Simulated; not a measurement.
**Notes on PaBr$_{3}$O**

```
O Pa Br
1.0
     0.00000    3.84338    0.00000
     8.39516   -1.92169    0.00000
     3.72056    0.00000   -8.48776
O Pa Br
2 2 6
Direct
  0.73100 0.46200 0.57900
  0.26900 0.53800 0.42100
  0.19600 0.39200 0.68490
  0.80400 0.60800 0.31510
  0.33000 0.66000 0.75050
  0.67000 0.34000 0.24950
  0.61690 0.23380 0.93410
  0.38310 0.76620 0.06590
  0.04790 0.09580 0.64970
  0.95210 0.90420 0.35030
```

Single point with r2SCAN, no spin polarisation. Cutoff 500 eV, PAW datasets, 7×7×3 Γ-centred k mesh, fermi-dirac filling (width 0.1 eV).

Task: Where is the largest force?

Result: The largest is on Br5 (and as large on other atoms): 1.39 eV/Å, components (1.38, 0.00, -0.15). It makes 173° with the line to a nearest neighbour, Pa3 at 2.56 Å, pointing away from it.

Task: Is there a gap, and of what kind?

Result: The gap is 2.17 eV, indirect (the least direct gap found is 2.17 eV). A semilocal functional usually gives too small a gap.

Task: What do density and ELF say about some of the short contacts?

Result: O–Pa at 2.13 Å: least valence density 0.88 e/Å³ and ELF 0.38 there. O–O at 2.34 Å: least valence density 0.28 e/Å³ and ELF 0.09 there, a closed-shell (ionic or weak) contact. Br–Pa at 2.56 Å: least valence density 0.66 e/Å³ and ELF 0.44 there. These are pseudo-fields; inside the PAW spheres they differ from the all-electron ones.

Task: Which orbitals make up the band edges?

Result: Within 0.7 eV of the edges, the states project mainly on Br p (87 %) below the gap and on Pa f (90 %) above it.

Task: Is it stable against the elements?

Result: -2.23 eV an atom against the elements' usual phases (free molecules for gases, crystals otherwise, with no correction for O₂ or N₂), so it is bound against them; other compounds may still compete. Relaxing would lower it.

Task: Is the cell too large or too small?

Result: The pressure is 7.0 GPa (compression positive), so with the atoms held at these fractions the cell would first expand; the forces are large, so a full relaxation may end otherwise. The principal stresses 4.6, 8.1, 8.4 GPa differ, so its shape would change too.

Origin: a database entry at a rescaled volume.

Timing: the run behind this (10 atoms in its input) took 2.4 min (wall time) on one thread (processor not recorded). The program was a development build.
